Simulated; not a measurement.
TiSe2:
```xyz
3
Lattice="3.5467 0.0000 0.0000 -1.7733 3.0715 0.0000 0.0000 0.0000 6.1498" Properties=species:S:1:pos:R:3 pbc="T T T"
Ti     0.0000     0.0000     0.0000
Se     0.0000     2.0477     1.5195
Se     1.7733     1.0238     4.6303
```

Relaxed with r²SCAN+D4. Special points in fractions of this cell's reciprocal vectors: Γ (0.000, 0.000, 0.000); M (0.500, 0.000, 0.000); K (0.333, 0.333, 0.000); A (0.000, 0.000, 0.500); L (0.500, 0.000, 0.500); H (0.333, 0.333, 0.500).

List the band energies nearest the Fermi level at these points for r²SCAN+D4 in a plane-wave PAW code.

In eV from the Fermi level; about four levels below and three above (degenerate sets whole), none deeper than 8.9 eV; points with the same levels are listed once.

```
k                          below                above
-  -----------------------------  -------------------
Γ        -5.46 -2.64 -2.64 -0.17  0.28 0.28 0.45 0.45
M        -2.95 -2.76 -2.62 -1.56       0.14 1.36 1.78
K  -4.19 -4.19 -2.75 -2.75 -2.65       1.15 1.64 1.64
A        -4.08 -2.60 -2.60 -2.57  0.13 0.13 0.44 0.44
L        -2.77 -1.51 -1.28 -0.07       1.36 1.75 3.17
H        -4.10 -3.22 -2.37 -2.37       1.15 1.35 1.35
```

Space group P-3m1 (CdI2 type). The r²SCAN+D4 relaxation kept the symmetry of its start; of distortions, only those at the zone centre were tested. No spin polarisation was allowed. Spin–orbit coupling is left out wherever it is not named.

Potentials: the later of the program's two PAW sets.
